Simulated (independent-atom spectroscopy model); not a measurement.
## X-ray reflectivity of ZrO₂ / GaAs

Simulated: specular X-ray reflectivity by Parratt recursion with Névot-Croce roughness and Henke factors; no beam divergence or background; θ is the grazing angle of incidence, not 2θ. Photon energy 10000 eV; layers from the top.

```csv
layer,density (g/cm³),thickness (nm),roughness of its top (nm)
ZrO₂,4.84,2.02,0.36
GaAs,5.32,substrate,0.67
```

| θ (°) | log₁₀ R |
| --- | --- |
| 0.1 | -0.01 |
| 0.15 | -0.02 |
| 0.2 | -0.03 |
| 0.25 | -0.40 |
| 0.3 | -1.17 |
| 0.35 | -1.59 |
| 0.4 | -1.90 |
| 0.45 | -2.16 |
| 0.5 | -2.38 |
| 0.55 | -2.58 |
| 0.6 | -2.76 |
| 0.65 | -2.92 |
| 0.7 | -3.07 |
| 0.75 | -3.20 |
| 0.8 | -3.34 |
| 0.85 | -3.46 |
| 0.9 | -3.58 |
| 0.95 | -3.69 |
| 1 | -3.80 |
| 1.05 | -3.90 |
| 1.1 | -4.00 |
| 1.15 | -4.10 |
| 1.2 | -4.20 |
| 1.25 | -4.29 |
| 1.3 | -4.38 |
| 1.35 | -4.47 |
| 1.4 | -4.56 |
| 1.45 | -4.65 |
| 1.5 | -4.74 |
| 1.55 | -4.82 |
| 1.6 | -4.91 |
| 1.65 | -4.99 |
| 1.7 | -5.07 |
| 1.75 | -5.15 |
| 1.8 | -5.23 |
| 1.85 | -5.31 |
| 1.9 | -5.39 |
| 1.95 | -5.47 |
| 2 | -5.55 |
| 2.05 | -5.63 |
| 2.1 | -5.71 |
| 2.15 | -5.79 |
| 2.2 | -5.87 |
| 2.25 | -5.94 |
| 2.3 | -6.02 |
| 2.35 | -6.10 |
| 2.4 | -6.18 |
| 2.45 | -6.26 |
| 2.5 | -6.34 |
| 2.55 | -6.42 |

The reflectivity stays below one half from 0.25° on. Away from its ends the grid shows no minima deeper than 0.02 in log₁₀ R, and log₁₀ R is -6.4 at 2.55°.
